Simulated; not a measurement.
# How far is this As2O5 from the hull?

Level of theory: DFT PBE, scalar-relativistic, plane waves, PAW. Settings: cutoff 420 eV, Γ-centred meshes spaced at most about 0.3 Å⁻¹ (2π included), Gaussian smearing. No spin polarisation.

Formation energies are uncorrected and refer to the elements' standard structures at the same level (O₂ as a molecule).

These are static total energies at zero pressure. The reference form of As is held partly by dispersion forces, which this level lacks.

The competitors are the elements and 3 reference phases of this chemical system (from databases or known types: As2O3, As2O5, AsO2), relaxed at the same level; other known phases may be missing.

The candidate was reached from: a relaxed cell, shaken at random and relaxed again.

```cif
data_structure
_symmetry_space_group_name_H-M 'Amm2'
_symmetry_Int_Tables_number 38
_cell_length_a 3.1752
_cell_length_b 11.4447
_cell_length_c 4.6412
_cell_angle_alpha 90.000
_cell_angle_beta 90.000
_cell_angle_gamma 90.000
_cell_volume 168.66
loop_
_atom_site_label
_atom_site_type_symbol
_atom_site_symmetry_multiplicity
_atom_site_Wyckoff_symbol
_atom_site_fract_x
_atom_site_fract_y
_atom_site_fract_z
_atom_site_occupancy
As1 As 4 d 0.00000 0.64550 0.00104 1
O1 O 4 e 0.50000 0.62500 0.82365 1
O2 O 4 d 0.00000 0.69948 0.34909 1
O3 O 2 a 0.00000 0.00000 0.65250 1
```

Problem. Where does it stand against these competitors?

Solution. Not the lowest form: another structure of the same formula lies lower. Its formation energy is -0.908 eV/atom. The lowest competing phase at this composition is this:

```
phase        space group  source  share of atoms  ΔE_f (eV/atom)
As2O5  P4_12_12 (No. 92)     COD          1.0000          -1.054
```

The candidate lies 146 meV/atom above this phase. The candidate matches no cell in the subsets of the Crystallography Open Database and the Materials Project at hand. It is metastable at best. Whether it is a true minimum wasn't tested by phonons.
